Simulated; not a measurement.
LiCl (rock salt, Fm-3m), a = 5.065 Å, b = 5.065 Å, c = 5.065 Å, α = 90.00°, β = 90.00°, γ = 90.00°; the cell used has 2 atoms.

Relaxed with PBEsol.

Task: Give the optical modes at the zone centre with their infrared activity from DFPT, plane-wave PAW PBEsol.

Result: Transverse frequencies, without the LO–TO term; a row sums one degenerate level.

| ω (cm⁻¹) | degeneracy | IR ((D/Å)²/amu) | activity | symmetry |
|---|---|---|---|---|
| 206 | 3 | 16.42 | IR | T1u |

Task: How high does the top mode go among those that the LO–TO term moves?

Result: 399 cm⁻¹ for q along x.

The cell was relaxed with PBEsol under the symmetry of its start.

Potentials: the earlier of the program's two PAW sets. The files were generated under PBE; for other functionals the program regenerates the frozen cores, and for LDA and PBEsol the local potential too.
